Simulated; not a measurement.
YHSe:
```
CELL_PARAMETERS angstrom
      3.76374     0.00000     0.00000
     -1.88187     3.25949     0.00000
      0.00000     0.00000     3.81462
ATOMIC_POSITIONS crystal
  Y  0.00000 0.00000 0.00000
  H  0.33333 0.66667 0.00000
  Se 0.66667 0.33333 0.50000
```

x, y and z are the axes in which the lattice vectors are written.

Give the high-frequency dielectric tensor and the Born effective charge tensors of the independent atoms from DFPT, LDA (plane waves, PAW).


ε∞:
```
9.36  0.00  0.00
0.00  9.36  0.00
0.00  0.00  9.17
```
Z* of atom 1 (Y), rows: field, columns: displacement, in e:
```
3.04  0.00  0.00
0.00  3.04  0.00
0.00  0.00  3.08
```
Z* of atom 2 (H), rows: field, columns: displacement, in e:
```
-1.34   0.00   0.00
 0.00  -1.34   0.00
 0.00   0.00  -0.59
```
Z* of atom 3 (Se), rows: field, columns: displacement, in e:
```
-1.69   0.00   0.00
 0.00  -1.69   0.00
 0.00   0.00  -2.49
```


Space group P-6m2. The first step of the workflow began from a Materials Project structure, measured or hypothetical; the Crystallography Open Database copy checked does not list it. Its standing as an ambient phase is unchecked. The LDA relaxation kept the symmetry of its start; phonons on a q-mesh show no instability. No spin polarisation was allowed. Scalar-relativistic: spin–orbit coupling is off unless named, which matters more the heavier the elements.

Potentials: the later of the program's two PAW sets.
